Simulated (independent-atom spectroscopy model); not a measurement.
Calculated: specular X-ray reflectivity by Parratt recursion with Névot-Croce roughness and Henke factors; no beam divergence or background; θ is the grazing angle of incidence, not 2θ. Photon energy 8047.8 eV (λ = 1.5406 Å).

Question: A film of MoSe₂ lies on InP (density 4.81 g/cm³, roughness 0.34 nm). What thickness, density and surface roughness give this curve?

(θ (°), log₁₀ R): (0.100, -0.01), (0.150, -0.02), (0.200, -0.03), (0.250, -0.05), (0.300, -0.12), (0.350, -0.41), (0.400, -0.78), (0.450, -1.25), (0.500, -1.81), (0.550, -2.26), (0.600, -2.32), (0.650, -2.28), (0.700, -2.33), (0.750, -2.48), (0.800, -2.73), (0.850, -3.09), (0.900, -3.54), (0.950, -3.78), (1.000, -3.65), (1.050, -3.53), (1.100, -3.52), (1.150, -3.62), (1.200, -3.83), (1.250, -4.17), (1.300, -4.73), (1.350, -5.42), (1.400, -4.99), (1.450, -4.66), (1.500, -4.54), (1.550, -4.57), (1.600, -4.71), (1.650, -4.99), (1.700, -5.46), (1.750, -6.37), (1.800, -6.36), (1.850, -5.72), (1.900, -5.49), (1.950, -5.44), (2.000, -5.50), (2.050, -5.67)

Answer: The curve was made with thickness 10.1 nm, density 6.64 g/cm³ and roughness 0.8 nm. In a fit the fringe spacing fixes the thickness, the fringe contrast, and the critical angle where the film's is the higher one, the density, and the decay at high angle the roughness. Three successive clear minima on this grid, from 0.95° to 1.75°, give λ/(2Δsin θ) ≈ 11 nm without a refraction correction.
